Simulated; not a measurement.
The relaxed structure here is a generated cell of Ta2Si: the first start was made by placing the elements on the sites of a structure type, and the end was not matched to a known phase here, so it may be hypothetical.

The end point of a relaxation of Ta2Si. Calculation: r2SCAN (plane waves to 500 eV, PAW, scalar-relativistic).

```xyz
6
Lattice="1.7187 -6.4088 0.0000 1.7187 6.4088 0.0000 0.0000 0.0000 4.4413" Properties=species:S:1:pos:R:3 pbc="T T T"
Si     1.7187    -1.2493     3.3310
Si     1.7187     1.2493     1.1103
Ta     1.7187    -5.5595     3.3310
Ta     1.7187     5.5595     1.1103
Ta     1.7187     3.1195     3.3310
Ta     1.7187    -3.1195     1.1103
```

Task: Determine the symmetry and give the standard cell with its independent sites.

Result: Space group Cmcm (No. 63); a = 3.4373 Å, b = 12.8177 Å, c = 4.4413 Å, α = β = γ = 90.00°

```json
[
 {"atom": "Si", "site": "4c", "symmetry": "m2m", "x": "0.0000", "y": "0.5975", "z": "0.2500"},
 {"atom": "Ta", "site": "4c", "symmetry": "m2m", "x": "0.0000", "y": "0.0663", "z": "0.7500"},
 {"atom": "Ta", "site": "4c", "symmetry": "m2m", "x": "0.0000", "y": "0.2566", "z": "0.2500"}
]
```

Task: Give the shortest distances between elements (the closest pairs, up to four, under 3.6 Å).

Result: Si–Ta 2.67 Å; Ta–Ta 2.80 Å; Si–Si 3.34 Å.

| Quantity | Value |
|---|---|
| Volume per atom | 16.31 Å³ |
| Band gap | no gap (metallic) |
| Density of states at the Fermi level | about 0.44 states/eV/atom (0.05 eV Fermi–Dirac broadening, 14×14×11 k-mesh) |

The calculation was run without spin polarisation.

It was reached from a disturbed copy of a Pnnm (No. 58) cell (AFLOW prototype AB2_oP6_58_a_g (as in CaCl2, with Ta on the Cl sites)), against which it lies -0.61 eV/atom.
